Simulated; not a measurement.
**ThSiO4: reading a single point**

```
CELL_PARAMETERS angstrom
-3.59246 3.59246 3.17080
3.59246 -3.59246 3.17080
3.59246 3.59246 -3.17080
ATOMIC_POSITIONS crystal
O 0.52600 0.35700 0.16900
O 0.10700 0.43800 0.33100
O 0.18800 0.35700 0.83100
O 0.10700 0.77600 0.66900
O 0.22400 0.89300 0.33100
O 0.64300 0.47400 0.83100
O 0.56200 0.89300 0.66900
O 0.64300 0.81200 0.16900
Th 0.00000 0.00000 0.00000
Th 0.75000 0.25000 0.50000
Si 0.50000 0.50000 0.00000
Si 0.25000 0.75000 0.50000
```

Level: r2SCAN, no spin polarisation; 500 eV; 6×6×6 Γ-centred mesh; fermi-dirac occupations (width 0.142 eV); the program, fixed geometry.

Problem. What does the stress say?

Solution. The pressure is 12.2 GPa (compression positive), so with the atoms held at these fractions the cell would first expand; the forces are large, so a full relaxation may end otherwise.

Problem. Metal or insulator? Give the gap.

Solution. The gap is 4.44 eV, indirect (the least direct gap found is 4.45 eV).

Problem. What is the formation energy?

Solution. -3.32 eV an atom against the elements' usual phases (free molecules for gases, crystals otherwise, with no correction for O₂ or N₂), so it is bound against them; other compounds may still compete. Relaxing would lower it.

Problem. Which atom feels the largest force, and which way?

Solution. The largest is on O5 (and as large on other atoms): 7.36 eV/Å, components (0.00, -5.36, 5.05). It makes 173° with the line to a nearest neighbour, Si12 at 1.52 Å, pointing away from it.

Origin: a database entry at a rescaled volume. Caveats: no spin-orbit coupling, which can shift this gap by tenths of an eV; forces this large suggest misplaced atoms in the database entry; atoms or cell far from equilibrium.

The run behind this (12 atoms in its input) needed 2.1 min of wall time on one thread (processor not recorded). The program was a development build.
